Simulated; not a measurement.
MnP4Si2:
```yaml
crystal:
  lattice:
    - [3.51755, 0.00000, 0.00000]
    - [-1.75877, 3.04628, 0.00000]
    - [0.00000, 0.00000, 44.00000]
  atoms:
    - { symbol: P, position: [0.33333, 0.66667, 0.39877] }
    - { symbol: Si, position: [0.66667, 0.33333, 0.42167] }
    - { symbol: P, position: [0.66667, 0.33333, 0.47271] }
    - { symbol: Mn, position: [0.00000, 0.00000, 0.50000] }
    - { symbol: P, position: [0.33333, 0.66667, 0.52729] }
    - { symbol: Si, position: [0.33333, 0.66667, 0.57833] }
    - { symbol: P, position: [0.66667, 0.33333, 0.60123] }
```
The run is spin-polarised.
Free-standing layer in the xy plane with vacuum along z and no interaction between images.

Relaxed with PBE.

Task: All from PBE (plane waves, PAW), unless another level is named. Give the net moment.

Result: 0.34 μB per atom.

Space group P-3m1 (MA2Z4 (octahedral core, outer Z over the far inner Z)-type). The layer was typed in or built on a layer type; whether it exists free-standing was not checked. Symmetry was held in the PBE relaxation; its stability against distortions is not shown here. The final state is ferromagnetic, chosen from 3 collinear starts compared on coarse meshes (ties went to the first, and starts can fall back to one state), not a proven ground state.

Potentials: the later of the program's two PAW sets.
